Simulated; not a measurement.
## Relaxing ThAs (PbO-type structure)

Computed with an electronic-structure code (plane waves, PAW, 420 eV cutoff): PBEsol, scalar-relativistic, no spin polarisation, Γ-centred 6×6×8 mesh, 0.05 eV Gaussian smearing; PAW files: the program's generated set soft_2.

The start was a prototype's sites filled with these elements. The Crystallography Open Database lists the compound in space group Fm-3m (rock salt), so this is a trial structure.

The start:

```
CELL_PARAMETERS angstrom
5.05719 0.00000 0.00000
0.00000 5.05719 0.00000
0.00000 0.00000 6.37248
ATOMIC_POSITIONS crystal
Th 0.50000 0.00000 0.23680
Th 0.00000 0.50000 0.76320
As 0.00000 0.00000 0.00000
As 0.50000 0.50000 0.00000
```

The steps in volume:

```
run   level  k-mesh                                   kind  V (Å³/atom)  P (GPa)  E − E(final) (meV/atom)  gap on the mesh (eV)
  1  PBEsol   4×4×4                             fixed cell        40.74     -5.8                        –                 metal
  2  PBEsol   4×4×4  shape and atoms relaxed, volume fixed        40.74     -3.5                        –                 metal
  3  PBEsol   4×4×4  shape and atoms relaxed, volume fixed        39.79     -3.7                        –                 metal
  4  PBEsol   4×4×4  shape and atoms relaxed, volume fixed        37.80     -4.4                        –                 metal
  5  PBEsol   4×4×4  shape and atoms relaxed, volume fixed        35.91     -4.7                        –                 metal
  6  PBEsol   4×4×4  shape and atoms relaxed, volume fixed        34.12     -5.2                        –                 metal
  7  PBEsol   6×6×8  shape and atoms relaxed, volume fixed        34.12     -5.4                      0.0                 metal
```

At this volume the pressure is -5.4 GPa, so the search was stopped short, and this level's equilibrium lies at a smaller volume.

The final structure (symmetry read at 0.01 Å). The structure is tetragonal, space group P4/nmm (No. 129). The conventional cell has a = 5.655 Å, b = 5.655 Å, c = 4.267 Å, α = 90.00°, β = 90.00°, γ = 90.00°. Th (site symmetry 4mm) has 4 As at 2.92 Å as nearest neighbours. As (site symmetry -4m2) has 4 Th at 2.92 Å as nearest neighbours. (Shells end 15 % past the nearest neighbour.)

- At the final geometry the gap, band path included, is zero (metallic).
- The runs in the table took roughly 5 core-minutes.

**Reading the result.**

A formal count (Th⁴⁺, As³⁻) leaves 1 electron a formula unit beyond the anions' closed shells. It goes into the bands above the anion p states, which fits the metal found.

For elements this heavy, spin–orbit coupling would shift levels and gaps; it isn't included here.
